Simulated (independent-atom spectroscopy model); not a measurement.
**La₃Se₄: microprobe k-ratios**

Material: La₃Se₄, density 6.543 g/cm³ (from a cell in the Crystallography Open Database). k-ratios are calculated against notional pure-element standards by Monte Carlo with 8000 tracks; absorption is included, secondary fluorescence is not, and H to Be give no line.

Beam 25 keV at normal incidence, take-off angle 40°.

```
 line  mass share (%)  k-ratio  k / mass fraction  escaping fraction  mean depth (nm)
La Lα            56.9    0.548               0.96               0.83              590
Se Lα            43.1    0.172               0.40               0.20              660
```

Run: 1.4 s of CPU time on 1 thread of Intel(R) Xeon(R) Processor @ 2.60GHz (shared host), peak memory 0.87 GiB. The time includes the standards where they had not yet been cached.
